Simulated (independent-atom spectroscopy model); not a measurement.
Simulated ion backscattering from a thin film (Rutherford cross sections with L'Ecuyer screening, mean atomic weights, no energy loss or resonances); ideal resolution, and atoms about as light as the ion give no peak. Conditions: 1.5 MeV ⁴He ions, scattering angle 150°.

Q: Which composition gives this spectrum?

| energy (keV) | relative intensity |
| --- | --- |
| 1327 | 14.0 |
| 1347 | 35.0 |
| 1390 | 100.0 |

In this model the signal per atom, relative to the largest, is 0.420 for the peak at 1327, 0.524 for the peak at 1347, 1.00 for the peak at 1390.

A. La₃Sb₄Au₃
B. LaSbAu
C. LaSb₂Au
D. La₂SbAu₃

A: D. Assignments: 1327 Sb, 1347 La, 1390 Au. Intensity over signal per atom gives Sb 14.0/0.420 ≈ 33, La 35.0/0.524 ≈ 67, Au 100.0/1.00 ≈ 100, in the ratio 1 : 2 : 3.
